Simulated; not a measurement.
# Data sheet: SiRu (DFT)

SiRu:
```
CELL_PARAMETERS angstrom
      2.89318     0.00000     0.00000
      0.00000     2.89318     0.00000
      0.00000     0.00000     2.89318
ATOMIC_POSITIONS crystal
  Si 0.50000 0.50000 0.50000
  Ru 0.00000 0.00000 0.00000
```

Space group Pm-3m (No. 221), CsCl type; conventional cell a = 2.8932 Å, b = 2.8932 Å, c = 2.8932 Å, α = 90.00°, β = 90.00°, γ = 90.00°.

Method: DFT-LDA with PAW potentials. The cell and atoms are relaxed at this level. Other levels are named where they apply.

### Cell and energy

Volume per atom: 12.11 Å³
Density: 8.86 g/cm³
Formation energy from the elements (no fitted shifts): -0.71 eV/atom

### Electronic structure

- Electronic character = metallic (no gap)
- Density of states at the Fermi level = 0.10 states/eV per atom (mean over ±0.08 eV)

### Mechanics

- Bulk modulus (Birch–Murnaghan fit) = 288 GPa
- Pressure derivative B′ = 4.7
- Elastic constants (relaxed ions, GPa) = C11 = 559, C12 = 153, C44 = 88.0
- Mechanical stability = stable (all eigenvalues of C positive)
- Hill bulk and shear moduli = 288 and 124 GPa
- Young's modulus = 325 GPa
- Poisson's ratio = 0.31
- Debye temperature from the elastic constants = 543 K

### Phonons

- Highest zone-centre frequency = 241 cm^-1
- Zone-centre stability = no imaginary mode at Γ

The first step of the workflow began from a Materials Project structure, measured or hypothetical; the Crystallography Open Database copy checked does not list it. Whether it is the stable phase at ambient conditions was not checked. Symmetry was held in the LDA relaxation. No spin polarisation was allowed. As this level gives no gap, shear constants depend on the k-mesh and smearing (Fermi–Dirac, 0.1 eV here). As this level gives no gap, phonon frequencies hold no LO–TO term and depend on the k-mesh and smearing (Fermi–Dirac, 0.1 eV here). The references are the lowest solids computed at this level, not always the standard phases. Scalar-relativistic: spin–orbit coupling is off unless named, which matters more the heavier the elements.

Potentials: the earlier of the program's two PAW sets. The files were generated under PBE; for other functionals the program regenerates the frozen cores, and for LDA and PBEsol the local potential too.
